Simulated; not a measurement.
Data:

HfN:
```cif
data_Hf3N3
_chemical_formula_sum 'Hf3 N3'
_space_group_name_H-M_alt 'Pm-3m'
_space_group_IT_number 221
_space_group_name_Hall '-P 4 2 3'
_cell_length_a 4.38234
_cell_length_b 4.38234
_cell_length_c 4.38234
_cell_angle_alpha 90.000
_cell_angle_beta 90.000
_cell_angle_gamma 90.000
loop_
_atom_site_label
_atom_site_type_symbol
_atom_site_symmetry_multiplicity
_atom_site_Wyckoff_symbol
_atom_site_fract_x
_atom_site_fract_y
_atom_site_fract_z
_atom_site_occupancy
Hf1 Hf 3 c 0.00000 0.50000 0.50000 1
N1 N 3 d 0.00000 0.00000 0.50000 1
```

This is the PBEsol-relaxed structure.

**Question.** All from plane-wave PAW PBEsol, unless another level is named. Predict the electronic character.

**Answer.** metallic (no gap).

**Question.** What about the density of states at the Fermi level?

**Answer.** 0.76 states/eV per atom (mean over ±0.08 eV).

**Question.** Give the formation energy from the elements (no fitted shifts).

**Answer.** -808 meV/atom.

The start of the workflow was typed in or built on a structure type; neither database checked (COD, Materials Project) lists it. It is not the phase usual at ambient conditions (space group No. 225). The cell was relaxed with PBEsol under the symmetry of its start; whether a distortion lowers the energy is not shown. The run is not spin-polarised. With an odd number of electrons in the cell and no spin polarisation, the count alone makes it a metal. The references are the lowest solids computed at this level, not always the standard phases (solids in place of the gases). Scalar-relativistic: spin–orbit coupling is off unless named, which matters more the heavier the elements.

Potentials: the earlier of the program's two PAW sets. The files were generated under PBE; for other functionals the program regenerates the frozen cores, and for LDA and PBEsol the local potential too.
